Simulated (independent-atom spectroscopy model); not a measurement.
Simulated microprobe data: single-scattering Monte Carlo (8000 tracks, Dirac elastic cross sections, Joy-Luo stopping), k-ratios against notional pure-element standards, absorption on the way out, no fluorescence or Coster-Kronig feeding. H to Be give no line.

Question: At 15 keV and take-off angle 40° a compound of density 3.101 g/cm³ gives the k-ratios K Kα 0.374, Te Lα 0.566. It holds only these elements. What is its simplest formula?

Answer: The composition follows by iterating the matrix correction: K₅Te₃, with mass fractions K 33.8 %, Te 66.2 %. The matrix corrections, mass fraction over k-ratio, are K 0.90, Te 1.17; the escaping fractions of the generated X-rays are K 0.90, Te 0.86.

Run: 0.71 s of CPU time on 1 thread of Intel(R) Xeon(R) Processor @ 2.60GHz (shared host), peak memory 0.87 GiB. The time includes the standards where they had not yet been cached.
